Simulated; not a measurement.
Here is the system:

TiS₂:
```yaml
crystal:
  lattice:
    - [3.41480, 0.00000, 0.00000]
    - [-1.70740, 2.95731, 0.00000]
    - [0.00000, 0.00000, 5.78908]
  atoms:
    - { symbol: Ti, position: [0.00000, 0.00000, 0.00000] }
    - { symbol: S, position: [0.33333, 0.66667, 0.24213] }
    - { symbol: S, position: [0.66667, 0.33333, 0.75787] }
```

This is the r²SCAN+D4-relaxed structure. Tensor components refer to the Cartesian frame of this cell.

Q: All from r²SCAN+D4 (plane waves, PAW), unless another level is named. Estimate the hole effective mass, band 1 of 2 at the edge.

A: 0.19 along x, 3.3 along z (mₑ).

Q: Give the weight of the valence-edge state by species (Voronoi cells).

A: S 93 %, Ti 7 %.

Q: Next, the weight of the conduction-edge state by species (Voronoi cells)?

A: Ti 73 %, S 27 %.

Space group P-3m1 (CdI2 type). The r²SCAN+D4 relaxation kept the symmetry of its start; phonons on a q-mesh show no instability. No spin polarisation was allowed.

Potentials: the later of the program's two PAW sets.

Edges and masses are those of Kohn–Sham bands, whose gap is no quasiparticle gap.
